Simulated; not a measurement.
A run. Input:

Input:
```yaml
crystal:
  lattice:
    - [3.0417132986, 0.0, 0.0]
    - [0.0, 3.0417132986, 0.0]
    - [0.0, 0.0, 3.0417132986]
  atoms:
    - { symbol: Pd, position: [0.0, 0.0, 0.0] }
    - { symbol: Al, position: [0.5, 0.5, 0.5] }
kpoints:
  mp_grid: { grid: [28, 28, 28] }
hamiltonian:
  xc: pbesol
  pseudopotentials: { paw: { folder: ./paw }, kind: paw }
scf:
  occupations: { method: fermi_dirac, width: 0.1 }
elastic: { mode: relaxed_ion, stencil: two_point, amplitude: 0.005, f_tol: 0.0005 }
```

Output (shortened):

```
Pseudopotential: Pd, paw, valence charge 18
Pseudopotential: Al, paw, valence charge 3
Functional definition: PBEsol
Crystal: 2 atoms, lattice volume = 28.142 Å³
Basis set: ecut = 420 eV, 515 PW (Γ), exchange–correlation on 48×48×48 points (8 copies of the dense FFT grid, shifted against one another)
Bands: 15, of which v1, the nominal top of the filled ones, is band 11 counted from 1 (10 counted from 0)
Symmetry: 48 space group operations
Space group: Pm-3m (ITA 221), of the structure as read, at distance tolerance 3.0e-5 Å
k-points: 680 of 21952
SCF iter   1: F=—  HF=-7436.224186 eV  |F-HF|=—  |Δ(HF+E_count)|=         —  Δρ=2.09e-1  dr2=1.62e1  ethr=3.10e-3  ⟨swp⟩=5.0  Hψ=46232  notcnv=0
preconditioner: auto → none
SCF iter   2: F=—  HF=-7434.428647 eV  |F-HF|=—  |Δ(HF+E_count)|=    1.80e0  Δρ=1.29e-1  dr2=6.65e0  ethr=3.10e-3  ⟨swp⟩=2.5  Hψ=23722  notcnv=0
SCF iter   3: F=—  HF=-7433.100056 eV  |F-HF|=—  |Δ(HF+E_count)|=    1.33e0  Δρ=2.15e-2  dr2=2.05e-1  ethr=3.10e-3  ⟨swp⟩=2.7  Hψ=19388  notcnv=0
SCF iter   4: F=—  HF=-7433.055978 eV  |F-HF|=—  |Δ(HF+E_count)|=   4.41e-2  Δρ=1.60e-3  dr2=3.47e-4  ethr=9.74e-4  ⟨swp⟩=2.0  Hψ=18520  notcnv=0  defer=26
SCF iter   5: F=—  HF=-7433.055965 eV  |F-HF|=—  |Δ(HF+E_count)|=   1.33e-5  Δρ=2.22e-4  dr2=2.07e-5  ethr=1.65e-6  ⟨swp⟩=2.0  Hψ=14276  notcnv=0  defer=26
SCF iter   6: F=—  HF=-7433.055962 eV  |F-HF|=—  |Δ(HF+E_count)|=   2.64e-6  Δρ=2.51e-5  dr2=3.30e-7  ethr=9.84e-8  ⟨swp⟩=2.3  Hψ=13815  notcnv=0  defer=26
SCF iter   7: F=—  HF=-7433.055963 eV  |F-HF|=—  |Δ(HF+E_count)|=   9.78e-7  Δρ=1.23e-6  dr2=6.10e-10  ethr=1.57e-9  ⟨swp⟩=2.2  Hψ=13367  notcnv=0  defer=26
SCF iter   8: F=—  HF=-7433.055963 eV  |F-HF|=—  |Δ(HF+E_count)|=  1.17e-10  Δρ=1.10e-7  dr2=4.65e-12  ethr=2.90e-12  ⟨swp⟩=2.2  Hψ=14501  notcnv=0  defer=26
SCF iter   9: F=-7433.055963 eV  HF=-7433.055963 eV  |F-HF|=1.82e-12  |Δ(HF+E_count)|=  1.82e-12  Δρ=6.56e-9  dr2=9.35e-15  ethr=1.00e-12  ⟨swp⟩=4.2  Hψ=33494  notcnv=0
the search or the solves at the SCF's close seem to have found levels that the self-consistency loop had missed (the run counts 2) …
SCF 1 converged in 9 iterations: F = -7433.055963 eV  dr2 = 9.35e-15
Crystal: 2 atoms, lattice volume = 28.001 Å³
Symmetry: 16 space group operations
k-points: 1800 of 21952
iter 1 solved again at ethr=2.14e-6 eV; its pass at ethr=3.10e-3 eV (dr2=4.50e-4 eV) is discarded
SCF iter   1: F=—  HF=-7433.055497 eV  |F-HF|=—  |Δ(HF+E_count)|=         —  Δρ=1.05e-3  dr2=4.02e-4  ethr=2.14e-6  ⟨swp⟩=2.0  Hψ=162238  notcnv=0  defer=3
preconditioner: auto → none
SCF iter   2: F=—  HF=-7433.055409 eV  |F-HF|=—  |Δ(HF+E_count)|=   8.76e-5  Δρ=3.62e-4  dr2=3.42e-5  ethr=1.91e-6  ⟨swp⟩=2.0  Hψ=35910  notcnv=0  defer=3
SCF iter   3: F=—  HF=-7433.055401 eV  |F-HF|=—  |Δ(HF+E_count)|=   8.23e-6  Δρ=8.87e-5  dr2=2.46e-6  ethr=1.63e-7  ⟨swp⟩=2.0  Hψ=40500  notcnv=0  defer=3
SCF iter   4: F=—  HF=-7433.055400 eV  |F-HF|=—  |Δ(HF+E_count)|=   3.92e-7  Δρ=9.97e-6  dr2=8.69e-9  ethr=1.17e-8  ⟨swp⟩=2.4  Hψ=37178  notcnv=0  defer=4
SCF iter   5: F=—  HF=-7433.055400 eV  |F-HF|=—  |Δ(HF+E_count)|=   3.46e-9  Δρ=1.69e-6  dr2=2.52e-10  ethr=4.14e-11  ⟨swp⟩=1.5  Hψ=31021  notcnv=0  defer=4
SCF iter   6: F=—  HF=-7433.055400 eV  |F-HF|=—  |Δ(HF+E_count)|=  1.14e-10  Δρ=6.36e-8  dr2=3.78e-13  ethr=1.20e-12  ⟨swp⟩=2.2  Hψ=43745  notcnv=0  defer=4
SCF iter   7: F=-7433.055400 eV  HF=-7433.055400 eV  |F-HF|=0.00e0  |Δ(HF+E_count)|=  9.09e-13  Δρ=1.12e-8  dr2=8.31e-15  ethr=1.00e-12  ⟨swp⟩=4.0  Hψ=78403  notcnv=0
SCF 2 converged in 7 iterations: F = -7433.055400 eV  dr2 = 8.31e-15
Crystal: 2 atoms, lattice volume = 28.283 Å³
Basis set: ecut = 420 eV, 523 PW (Γ), exchange–correlation on 48×48×48 points (8 copies of the dense FFT grid, shifted against one another)
iter 1 solved again at ethr=2.21e-10 eV; its pass at ethr=3.10e-3 eV (dr2=4.64e-8 eV) is discarded
SCF iter   1: F=—  HF=-7433.055604 eV  |F-HF|=—  |Δ(HF+E_count)|=         —  Δρ=2.58e-5  dr2=4.85e-8  ethr=2.21e-10  ⟨swp⟩=2.2  Hψ=159587  notcnv=0
preconditioner: auto → none
SCF iter   2: F=—  HF=-7433.055606 eV  |F-HF|=—  |Δ(HF+E_count)|=   2.32e-6  Δρ=1.24e-5  dr2=6.29e-9  ethr=2.21e-10  ⟨swp⟩=2.2  Hψ=35261  notcnv=0
SCF iter   3: F=—  HF=-7433.055606 eV  |F-HF|=—  |Δ(HF+E_count)|=   8.59e-9  Δρ=2.18e-6  dr2=1.70e-10  ethr=2.99e-11  ⟨swp⟩=2.1  Hψ=35644  notcnv=0
SCF iter   4: F=—  HF=-7433.055606 eV  |F-HF|=—  |Δ(HF+E_count)|=  2.46e-10  Δρ=2.06e-7  dr2=8.23e-12  ethr=8.07e-13 (applied; sched 1.00e-12)  ⟨swp⟩=2.4  Hψ=37789  notcnv=0  defer=4
SCF iter   5: F=—  HF=-7433.055606 eV  |F-HF|=—  |Δ(HF+E_count)|=    0.00e0  Δρ=5.27e-8  dr2=1.51e-13  ethr=3.92e-14 (applied; sched 1.00e-12)  ⟨swp⟩=2.8  Hψ=46990  notcnv=0  defer=59
SCF iter   6: F=-7433.055606 eV  HF=-7433.055606 eV  |F-HF|=0.00e0  |Δ(HF+E_count)|=    0.00e0  Δρ=2.86e-9  dr2=1.87e-15  ethr=1.00e-12  ⟨swp⟩=3.4  Hψ=73258  notcnv=0
SCF 3 converged in 6 iterations: F = -7433.055606 eV  dr2 = 1.87e-15
Crystal: 2 atoms, lattice volume = 28.142 Å³
Symmetry: 8 space group operations
k-points: 3165 of 21952
iter 1 solved again at ethr=1.59e-7 eV; its pass at ethr=3.10e-3 eV (dr2=3.33e-5 eV) is discarded
SCF iter   1: F=—  HF=-7433.055764 eV  |F-HF|=—  |Δ(HF+E_count)|=         —  Δρ=2.74e-4  dr2=9.36e-6  ethr=1.59e-7  ⟨swp⟩=2.0  Hψ=280573  notcnv=0  defer=4
preconditioner: auto → none
SCF iter   2: F=—  HF=-7433.055767 eV  |F-HF|=—  |Δ(HF+E_count)|=   2.46e-6  Δρ=1.23e-4  dr2=1.86e-6  ethr=4.46e-8  ⟨swp⟩=1.0  Hψ=47368  notcnv=0  defer=4
SCF iter   3: F=—  HF=-7433.055765 eV  |F-HF|=—  |Δ(HF+E_count)|=   1.28e-6  Δρ=6.61e-6  dr2=3.74e-9  ethr=8.87e-9  ⟨swp⟩=1.0  Hψ=47368  notcnv=0  defer=4
SCF iter   4: F=—  HF=-7433.055765 eV  |F-HF|=—  |Δ(HF+E_count)|=   3.32e-9  Δρ=8.75e-7  dr2=1.22e-10  ethr=1.78e-11  ⟨swp⟩=2.0  Hψ=79802  notcnv=0  defer=4
SCF iter   5: F=—  HF=-7433.055765 eV  |F-HF|=—  |Δ(HF+E_count)|=  3.55e-11  Δρ=1.73e-7  dr2=5.07e-12  ethr=5.79e-13 (applied; sched 1.00e-12)  ⟨swp⟩=2.9  Hψ=81740  notcnv=0  defer=31
SCF iter   6: F=-7433.055765 eV  HF=-7433.055765 eV  |F-HF|=0.00e0  |Δ(HF+E_count)|=  9.09e-13  Δρ=3.39e-8  dr2=7.85e-14  ethr=1.00e-12  ⟨swp⟩=2.4  Hψ=180684  notcnv=0
SCF 4 converged in 6 iterations: F = -7433.055765 eV  dr2 = 7.85e-14
Crystal: 2 atoms, lattice volume = 28.142 Å³
iter 1 solved again at ethr=2.66e-11 eV; its pass at ethr=3.10e-3 eV (dr2=5.59e-9 eV) is discarded
SCF iter   1: F=—  HF=-7433.055763 eV  |F-HF|=—  |Δ(HF+E_count)|=         —  Δρ=4.63e-6  dr2=5.73e-9  ethr=2.66e-11  ⟨swp⟩=2.4  Hψ=287110  notcnv=0  defer=2
preconditioner: auto → none
SCF iter   2: F=—  HF=-7433.055765 eV  |F-HF|=—  |Δ(HF+E_count)|=   2.89e-6  Δρ=1.98e-6  dr2=7.99e-10  ethr=2.66e-11  ⟨swp⟩=2.0  Hψ=65986  notcnv=0  defer=2
SCF iter   3: F=—  HF=-7433.055765 eV  |F-HF|=—  |Δ(HF+E_count)|=  1.80e-10  Δρ=2.74e-7  dr2=1.68e-11  ethr=3.81e-12  ⟨swp⟩=2.1  Hψ=65490  notcnv=0  defer=2
SCF iter   4: F=—  HF=-7433.055765 eV  |F-HF|=—  |Δ(HF+E_count)|=  1.82e-12  Δρ=6.38e-8  dr2=5.72e-13  ethr=8.00e-14 (applied; sched 1.00e-12)  ⟨swp⟩=2.5  Hψ=69958  notcnv=0  defer=104
SCF iter   5: F=-7433.055765 eV  HF=-7433.055765 eV  |F-HF|=0.00e0  |Δ(HF+E_count)|=    0.00e0  Δρ=1.64e-8  dr2=4.75e-14  ethr=1.00e-12  ⟨swp⟩=4.0  Hψ=144877  notcnv=0
SCF 5 converged in 5 iterations: F = -7433.055765 eV  dr2 = 4.75e-14
SCF converged after 9 iterations
Free energy (F): -7433.055963 eV
Harris-Foulkes:  -7433.055963 eV  (|F-HF|=1.82e-12)
Internal energy: -7433.035439 eV  (E = F + TS)
E sigma→0 (E₀):  -7433.045701 eV
Entropy (-TS):   -0.020524 eV (-10.262 meV/atom)
Fermi energy:    15.734374 eV
--- Per-component energies (eV) ---
  E_band       = -201.252001
  E_kinetic    = 474.536968
  E_local      = -2517.243462  (includes V_loc(G=0)·N_el)
  E_nonlocal   = 381.222503
  E_hartree    = 1048.602434
  E_xc         = -177.274490
  E_vxc        = -207.024951  (∫ρ·V_xc dr)
  E_paw        = -4201.778866  (= ΣΔE_a)
  E_vpaw       = -429.948152  (= ΣTr[D̂ρ^β])
  E_aug_tail   = 0.000218  (compensation charges beyond the density's cutoff)
  E_ewald      = -2441.422411
  E_core_change = 0.321664  (= ΣΔE_core)
  E_smearing   = -0.020524  (= −TS)
  E_closure    = 0.000000  (closes the sum)
  Σ components = -7433.055963   (vs F -7433.055963, Δ=0.00e0)
  [band-id]    e_kinetic+e_local+e_nonlocal+2·e_hartree+e_vxc+e_vpaw+e_augmentation_tail = -201.252007   (vs E_band -201.252001, Δ=-5.65e-6)
--- Forces (eV/Å), atoms counted from 1 ---
  atom   1  Pd     0.00000000     0.00000000     0.00000000
  atom   2  Al     0.00000000     0.00000000     0.00000000
  max |Σ_I F_I| component: 0.0 eV/Å
--- Stress (GPa, compression-positive) ---
        0.111160       0.000000       0.000000
        0.000000       0.111160       0.000000
        0.000000       0.000000       0.111160
  P = ⅓ Tr σ = 0.1112 GPa (1.112 kbar)
--- Band table (eV; the first three rows and the last of 680) ---
  k-point 0: bands = ["-69.4525", "-35.1802", "-35.1802", "-35.1802", "5.0660", "10.4725", "10.4725", "12.8887", "12.8887", "12.8887", "20.2566", "20.2566", "20.2566", "24.3392", "24.3392"]
  k-point 1: bands = ["-69.4525", "-35.1812", "-35.1801", "-35.1801", "5.0886", "10.4784", "10.4801", "12.8713", "12.8713", "12.8905", "20.0820", "20.2939", "20.2939", "24.3138", "24.4796"]
  k-point 2: bands = ["-69.4523", "-35.1840", "-35.1799", "-35.1799", "5.1561", "10.4960", "10.5019", "12.8209", "12.8209", "12.8958", "19.6311", "20.4045", "20.4045", "24.2391", "24.8192"]
  k-point 679: bands = ["-69.4389", "-35.2418", "-35.2418", "-35.2418", "9.6970", "9.6970", "9.6970", "13.8940", "13.8940", "17.0717", "18.0560", "18.0560", "18.0560", "20.9307", "20.9307"]
--- Elastic constants: 2 strain directions × 2 members + reference (group order 48) ---
  dense FFT box of the reference and of every strained cell: 24×24×24
  strains applied: 11, 23; error gains: componentwise 1.00 (the most a stress slope's error grows in a printed constant), spectral 1.73 (1 for all six strains …
  C = ∂σ_k/∂η_j (tension-positive GPa; Voigt order 11 22 33 23 13 12):
       209.234    152.316    152.316      0.000      0.000      0.000
       152.316    209.234    152.316      0.000      0.000      0.000
       152.316    152.316    209.234      0.000      0.000      0.000
         0.000      0.000      0.000     89.762      0.000      0.000
         0.000      0.000      0.000      0.000     89.762      0.000
         0.000      0.000      0.000      0.000      0.000     89.762
  reference stress σ⁰ (GPa):     -0.111     -0.111     -0.111      0.000      0.000      0.000
  C* (energy form; C + prestress term) asymmetry max|C*_kj − C*_jk| = 5.684e-14 GPa — a small one proves nothing (zero by symmetry where the batch's group is …
  moduli (Voigt/Reuss/Hill, GPa): K = 171.29/171.29/171.29   G = 65.24/48.22/56.73   E = 153.27   ν = 0.351
  mechanically stable: yes (min eigenvalue of sym C = 56.92 GPa)
  where every solve meets its electron count the energy-path curvature estimates C_jj along a normal strain and C_jj − ¼(σ⁰_aa + σ⁰_bb) along a shear (ab), of …
  strain η (Voigt 11):  stress-route row diagonal C_11 = 209.23 GPa, energy-path curvature d²(F+E_count+ΔE)/dδ²/Ω₀ = 209.22 GPa
         δ    σ_11 (GPa)             F (eV)   n_scf  n_hpsi   n_pw
    -5.000e-3      -1.1765       -7433.0554004       7  454039    560   relax 0 steps, max|allowed force component| 0.0 eV/Å
     5.000e-3       0.9158       -7433.0556061       6  413569    566   relax 0 steps, max|allowed force component| 0.0 eV/Å
  strain η (Voigt 23):  stress-route row diagonal C_44 = 89.76 GPa, energy-path curvature d²(F+E_count+ΔE)/dδ²/Ω₀ = 89.82 GPa
         δ    σ_23 (GPa)             F (eV)   n_scf  n_hpsi   n_pw
    -5.000e-3      -0.4488       -7433.0557655       6  761515    564   relax 0 steps, max|allowed force component| 0.0 eV/Å
     5.000e-3       0.4488       -7433.0557655       5  677421    564   relax 0 steps, max|allowed force component| 0.0 eV/Å
```

Cost: roughly 3 core-minutes on shared cores.

The start of the workflow was typed in or built on a structure type; the Crystallography Open Database copy checked does not list it. Its standing as an ambient phase is unchecked. The cell was relaxed with PBEsol under the symmetry of its start; whether a distortion lowers the energy is not shown. The run is not spin-polarised. As this level gives no gap, shear constants depend on the k-mesh and smearing (Fermi–Dirac, 0.1 eV here). Scalar-relativistic: spin–orbit coupling is off unless named, which matters more the heavier the elements.

Potentials: the earlier of the program's two PAW sets. The files were generated under PBE; for other functionals the program regenerates the frozen cores, and for LDA and PBEsol the local potential too.

The program is a plane-wave DFT code.
